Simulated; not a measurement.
The relaxed structure here is a generated cell of GeSe: the first start was made by placing the elements on the sites of a structure type, and the end was not matched to a known phase here, so it may be hypothetical. Known forms of GeSe include space group No. 62.

A relaxed structure of GeSe. Space group P6₃mc (No. 186). Method: PBEsol (plane waves to 420 eV, PAW, scalar-relativistic).

Space group P6₃mc (No. 186); a = 3.757 Å, b = 3.757 Å, c = 7.642 Å, α = 90.00°, β = 90.00°, γ = 120.00°

```json
[
 {"atom": "Ge", "site": "2a", "symmetry": "3m.", "x": "0.0000", "y": "0.0000", "z": "0.0320"},
 {"atom": "Se", "site": "2b", "symmetry": "3m.", "x": "0.3333", "y": "0.6667", "z": "0.2197"}
]
```

```json
{
  "volume_per_atom": "23.36 Å³",
  "band_gap": "no gap (metallic)",
  "Density of states at the Fermi level": "about 0.12 states/eV/atom (0.05 eV Fermi–Dirac broadening, 14×14×6 k-mesh)",
  "shortest_distances": "Ge–Se 2.60 Å",
  "k-mesh": "14×14×6"
}
```

Band energies at high-symmetry points (eV from the Fermi level; labels of this space group; no spin-orbit coupling), from −5 eV up to 2.2 eV:

```tsv
point	energies
Γ	-3.38 -2.10 -2.10 -1.91 -1.91 -0.07 1.33
M	-3.72 -2.86 -2.13 -1.67 -0.31 1.21 1.75
K	-4.50 -4.22 -4.22 -0.45 1.88 1.88
A	-2.01 -2.01 -2.01 -2.01 -1.54 -1.54 2.09 2.09
L	-4.56 -4.56 -3.34 -3.34 -3.25 -3.25 1.25 1.25
H	-3.46 -3.46 -2.82 -2.82 0.05 0.05
```

No spin polarisation in the result.

The run could not lose the symmetry of its start: the end is stationary, and may be a saddle point rather than a minimum.

It was reached from a disturbed copy of a P6₃/mmc (No. 194) cell (NiAs type), against which it lies -0.03 eV/atom.
